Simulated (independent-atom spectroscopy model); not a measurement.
Calculated for a thin film: kinematic factor at the mean atomic weight, Rutherford cross section in the laboratory frame with L'Ecuyer screening, area = atoms × cross section. Energy loss, isotope splitting and nuclear resonances are left out, resolution is ideal, and atoms about as light as the ion give no peak. Conditions: 2 MeV ⁴He ions, scattering angle 170°.

Question: Every element of the compound shows at least one peak. Which elements are present, and in what ratio?

| energy (keV) | relative intensity |
| --- | --- |
| 1105 | 20.4 |
| 1680 | 100.0 |

In this model the signal per atom, relative to the largest, is 0.102 for the peak at 1105, 1.00 for the peak at 1680.

Answer: ZrAl₂. Assignments: 1105 Al, 1680 Zr. Intensity over signal per atom gives Al 20.4/0.102 ≈ 200, Zr 100.0/1.00 ≈ 100, in the ratio 2 : 1.
